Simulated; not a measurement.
A starting guess for C:

```
CELL_PARAMETERS angstrom
      4.46000     0.00000     0.00000
     -2.23000     3.86247     0.00000
      0.00000     0.00000     2.53000
ATOMIC_POSITIONS crystal
  C  0.44760 0.89520 0.25000
  C  0.10480 0.55240 0.25000
  C  0.44760 0.55240 0.25000
  C  0.55240 0.10480 0.75000
  C  0.89520 0.44760 0.75000
  C  0.55240 0.44760 0.75000
```

Problem. What pressure and largest force component does r²SCAN in a plane-wave PAW code find here?

Solution. -4.3 GPa and 0.13 eV/Å.

Problem. Cell and atoms are relaxed under the start's symmetry. What changes?

Solution. The volume shrinks by 1.4 % and the energy changes by -2 meV/atom; space group P6_3/mmc. Structure at the end of this first relaxation, on a coarse k-mesh:
```
CELL_PARAMETERS angstrom
      4.43579     0.00000     0.00000
     -2.21790     3.84151     0.00000
      0.00000     0.00000     2.52211
ATOMIC_POSITIONS crystal
  C  0.44789 0.89578 0.25000
  C  0.10422 0.55211 0.25000
  C  0.44789 0.55211 0.25000
  C  0.55211 0.10422 0.75000
  C  0.89578 0.44789 0.75000
  C  0.55211 0.44789 0.75000
```

The start of the workflow was typed in or built on a structure type. It is a hypothetical carbon network with three-membered rings, neither graphite nor hexagonal diamond, which share its space group. The cell was relaxed with r²SCAN under the symmetry of its start; its stability against distortions is not shown here.

Potentials: the later of the program's two PAW sets.
